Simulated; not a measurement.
A run. Input:

Input:
```yaml
crystal:
  lattice:
    - [0.0, 3.2220972976, 3.2220972976]
    - [3.2220972976, 0.0, 3.2220972976]
    - [3.2220972976, 3.2220972976, 0.0]
  atoms:
    - { symbol: Li, position: [0.25, 0.25, 0.25] }
    - { symbol: Li, position: [0.75, 0.75, 0.75] }
    - { symbol: Li, position: [0.5, 0.5, 0.5] }
    - { symbol: Ag, position: [0.0, 0.0, 0.0] }
kpoints:
  mp_grid: { grid: [11, 11, 11] }
hamiltonian:
  xc: r2scan
  pseudopotentials: { kind: paw }
scf:
  occupations: { method: gaussian, width: 0.1 }
relax:
  f_tol: 0.01
  max_steps: 60
  cell: { stress_tol: 0.015 }
output: { eigenvalues: true }
```

Output (shortened):

```
Pseudopotential: Li, paw, valence charge 3
Pseudopotential: Ag, paw, valence charge 19
Functional definition: r2SCAN
Crystal: 4 atoms, lattice volume = 66.903 Å³
Basis set: ecut = 500 eV, 1687 PW (Γ), exchange–correlation on 144×144×144 points (64 copies of the dense FFT grid, shifted against one another)
Bands: 18, of which v1, the nominal top of the filled ones, is band 14 counted from 1 (13 counted from 0)
Symmetry: 48 space group operations
Space group: Fm-3m (ITA 225), of the structure as read, at distance tolerance 4.1e-5 Å
k-points: 56 of 1331
SCF iter   1: F=—  HF=-8219.790227 eV  |F-HF|=—  |Δ(HF+E_count)|=         —  Δρ=5.04e-3  dr2=2.23e-2  dr2_τ=3.16e-3  ethr=1.77e-3  ⟨swp⟩=3.5  Hψ=4033  notcnv=0
preconditioner: auto → Kerker (q_TF=auto, 2.360 Å⁻¹)
SCF iter   2: F=—  HF=-8219.799201 eV  |F-HF|=—  |Δ(HF+E_count)|=   8.97e-3  Δρ=2.60e-3  dr2=4.80e-3  dr2_τ=3.02e-4  ethr=7.97e-5  ⟨swp⟩=2.0  Hψ=2226  notcnv=0  defer=14
SCF iter   3: F=—  HF=-8219.798562 eV  |F-HF|=—  |Δ(HF+E_count)|=   6.39e-4  Δρ=9.38e-4  dr2=1.21e-3  dr2_τ=2.74e-5  ethr=1.72e-5  ⟨swp⟩=1.9  Hψ=1317  notcnv=0  defer=14
SCF iter   4: F=—  HF=-8219.798432 eV  |F-HF|=—  |Δ(HF+E_count)|=   1.30e-4  Δρ=3.47e-4  dr2=1.08e-4  dr2_τ=3.15e-6  ethr=4.32e-6  ⟨swp⟩=2.0  Hψ=1315  notcnv=0  defer=14
SCF iter   5: F=—  HF=-8219.798446 eV  |F-HF|=—  |Δ(HF+E_count)|=   1.44e-5  Δρ=9.26e-5  dr2=8.75e-6  dr2_τ=3.55e-7  ethr=3.86e-7  ⟨swp⟩=2.7  Hψ=1780  notcnv=0  defer=14
SCF iter   6: F=—  HF=-8219.798434 eV  |F-HF|=—  |Δ(HF+E_count)|=   1.17e-5  Δρ=2.84e-5  dr2=6.86e-7  dr2_τ=1.04e-8  ethr=3.12e-8  ⟨swp⟩=2.0  Hψ=1510  notcnv=0  defer=14
SCF iter   7: F=—  HF=-8219.798434 eV  |F-HF|=—  |Δ(HF+E_count)|=   7.12e-9  Δρ=9.13e-6  dr2=1.13e-7  dr2_τ=1.62e-9  ethr=3.57e-10  ⟨swp⟩=6.5  Hψ=4282  notcnv=0
SCF iter   8: F=-8219.798434 eV  HF=-8219.798434 eV  |F-HF|=2.36e-10  |Δ(HF+E_count)|=   2.77e-9  Δρ=1.80e-6  dr2=3.66e-9  dr2_τ=1.36e-10  ethr=3.57e-10  ⟨swp⟩=4.2  Hψ=3141  notcnv=0
SCF 1 converged in 8 iterations: F = -8219.798434 eV  dr2 = 3.66e-9
relax step   1: F+E_penalty+E_count = -8219.79843440 eV  Δ(F+E_penalty+E_count) = +0.000e0 eV  max|allowed force component| = 1.156e-17 eV/Å  Δτ_max = 0.0000 Å  P = +0.001 GPa  Ω = 66.903 Å³  (8 SCF iters, dr2 threshold 1.00e-7 eV, accepted)
Crystal: 4 atoms, lattice volume = 66.903 Å³
iter 1 solved again at ethr=2.19e-8 eV; its pass at ethr=3.10e-3 eV (dr2=6.14e-6 eV) is discarded
SCF iter   1: F=—  HF=-8219.798430 eV  |F-HF|=—  |Δ(HF+E_count)|=         —  Δρ=1.82e-6  dr2=3.72e-9  dr2_τ=1.57e-10  ethr=2.19e-8  ⟨swp⟩=3.0  Hψ=6792  notcnv=0
preconditioner: auto → Kerker (q_TF=auto, 2.360 Å⁻¹)
SCF iter   2: F=—  HF=-8219.798434 eV  |F-HF|=—  |Δ(HF+E_count)|=   4.36e-6  Δρ=1.27e-6  dr2=1.74e-9  dr2_τ=4.73e-11  ethr=1.33e-11  ⟨swp⟩=2.0  Hψ=1792  notcnv=0
SCF iter   3: F=—  HF=-8219.798434 eV  |F-HF|=—  |Δ(HF+E_count)|=  2.06e-10  Δρ=4.92e-7  dr2=3.16e-10  dr2_τ=1.65e-11  ethr=6.23e-12  ⟨swp⟩=2.6  Hψ=1574  notcnv=0
SCF iter   4: F=—  HF=-8219.798434 eV  |F-HF|=—  |Δ(HF+E_count)|=  5.82e-11  Δρ=1.70e-7  dr2=3.18e-11  dr2_τ=8.65e-13  ethr=1.13e-12  ⟨swp⟩=2.0  Hψ=1364  notcnv=0
SCF iter   5: F=—  HF=-8219.798434 eV  |F-HF|=—  |Δ(HF+E_count)|=  7.28e-12  Δρ=6.65e-8  dr2=6.46e-12  dr2_τ=6.28e-14  ethr=1.00e-12  ⟨swp⟩=1.0  Hψ=1008  notcnv=0
SCF iter   6: F=-8219.798434 eV  HF=-8219.798434 eV  |F-HF|=3.64e-12  |Δ(HF+E_count)|=  3.64e-12  Δρ=1.14e-8  dr2=7.69e-14  dr2_τ=8.93e-15  ethr=1.00e-12  ⟨swp⟩=5.1  Hψ=3553  notcnv=0
SCF 2 converged in 6 iterations: F = -8219.798434 eV  dr2 = 7.69e-14
relax step   2: F+E_penalty+E_count = -8219.79843440 eV  Δ(F+E_penalty+E_count) = -1.122e-9 eV  max|allowed force component| = 2.313e-18 eV/Å  Δτ_max = 0.0000 Å  P = +0.001 GPa  Ω = 66.903 Å³  stress off target by 1.01e-3 GPa  SCF on the basis re-selected at …
basis re-selected at this cell: Δ(F+E_penalty+E_count) = -1.122e-9 eV, ΔP =  0.000 GPa vs the last step
the relaxation is at rest under the 48 symmetry operations that the run kept from its start: a minimum is not shown …
SCF converged after 6 iterations
Stability not checked: this state was not tested for a lower state beside it, because too few of the mixer's solves of this state at the end of the SCF gave a …
Free energy (F): -8219.798434 eV
Harris-Foulkes:  -8219.798434 eV  (|F-HF|=3.64e-12)
Internal energy: -8219.789063 eV  (E = F + TS)
E sigma→0 (E₀):  -8219.793749 eV
Entropy (-TS):   -0.009372 eV (-2.343 meV/atom)
Fermi energy:    5.657402 eV
--- Per-component energies (eV) ---
  E_band       = -719.560663
  E_kinetic    = 593.138533
  E_local      = -3890.185865  (includes V_loc(G=0)·N_el)
  E_nonlocal   = -20.096379
  E_hartree    = 1678.115622
  E_xc         = -208.589857
  E_vxc        = -307.678738  (∫ρ·V_xc dr)
  E_paw        = -3986.895820  (= ΣΔE_a)
  E_vpaw       = -473.730989  (= ΣTr[D̂ρ^β])
  E_aug_tail   = -0.000267  (compensation charges beyond the density's cutoff)
  E_vtau       = 22.761793  (kinetic-family band-sum trace: ∫τ·v_τ [+ j·A + Jᵃ·Aᵃ] dr)
  E_ewald      = -2384.765719
  E_core_change = -0.509311  (= ΣΔE_core)
  E_smearing   = -0.009372  (= −TS)
  E_closure    =  0.000000  (closes the sum)
  Σ components = -8219.798434   (vs F -8219.798434, Δ=0.00e0)
  [band-id]    e_kinetic+e_local+e_nonlocal+2·e_hartree+e_vxc+e_vpaw+e_augmentation_tail+e_vtau = -719.560668   (vs E_band -719.560663, Δ=-4.63e-6)
--- Forces (eV/Å), atoms counted from 1 ---
  atom   1  Li     0.00000000     0.00000000     0.00000000
  atom   2  Li     0.00000000     0.00000000     0.00000000
  atom   3  Li     0.00000000     0.00000000     0.00000000
  atom   4  Ag     0.00000000     0.00000000     0.00000000
  max |Σ_I F_I| component: 0.0 eV/Å
--- Stress (GPa, compression-positive) ---
        0.001007       0.000000       0.000000
        0.000000       0.001007       0.000000
        0.000000       0.000000       0.001007
  P = ⅓ Tr σ = 0.0010 GPa (0.010 kbar)
--- Band table (eV; the first three rows and the last of 56) ---
  k-point 0: bands = ["-89.1775", "-51.7661", "-51.7661", "-51.7661", "-42.3892", "-41.9739", "-41.9638", "0.2536", "0.6909", "0.6909", "0.6909", "0.9228", "0.9228", "9.8393", "9.8393", "9.8393", "10.9589", "10.9589"]
  k-point 1: bands = ["-89.1775", "-51.7661", "-51.7661", "-51.7661", "-42.3891", "-41.9737", "-41.9641", "0.3308", "0.6961", "0.7015", "0.7015", "0.9183", "0.9183", "8.7634", "9.5824", "9.5824", "11.3741", "11.3741"]
  k-point 2: bands = ["-89.1775", "-51.7662", "-51.7661", "-51.7661", "-42.3888", "-41.9732", "-41.9647", "0.5224", "0.7245", "0.7245", "0.7517", "0.9124", "0.9124", "7.2929", "9.2189", "9.2189", "11.5086", "11.5086"]
  k-point 55: bands = ["-89.1775", "-51.7664", "-51.7663", "-51.7662", "-42.3877", "-41.9695", "-41.9692", "0.6920", "0.7901", "0.8278", "0.9014", "0.9704", "3.2051", "4.9104", "4.9106", "5.7309", "11.5024", "12.7695"]
--- Relaxed structure (1 steps of the walk, 1 accepted, 1 SCFs on fresh bases) ---
  F+E_penalty+E_count = -8219.79843440 eV   max|allowed force component| = 2.313e-18 eV/Å   (the final SCF, on the basis selected at the relaxed cell)
  cell:  # Å, volume = 66.9031 Å³
    - [0.0, 3.2220972976, 3.2220972976]
    - [3.2220972976, 0.0, 3.2220972976]
    - [3.2220972976, 3.2220972976, 0.0]
  atoms:
    - { symbol: Li, position: [0.25, 0.25, 0.25] }
    - { symbol: Li, position: [0.7500000000000001, 0.7500000000000001, 0.7500000000000001] }
    - { symbol: Li, position: [0.5, 0.5, 0.5] }
    - { symbol: Ag, position: [0.0, 0.0, 0.0] }
```

Cost: about 7 core-seconds (a rough figure) on shared cores.

The workflow started from a Materials Project entry (that database holds measured and hypothetical structures alike); the Crystallography Open Database copy checked does not list it. With Li and Ag taken as one species the cell has the higher symmetry Im-3m, so it may be an ordered model of a mixed-site phase. Its standing as an ambient phase is unchecked. Symmetry was held in the r²SCAN relaxation; its stability against distortions is not shown here. No spin polarisation was allowed. Spin–orbit coupling is left out wherever it is not named.

Potentials: the later of the program's two PAW sets.

The program is a plane-wave DFT code.
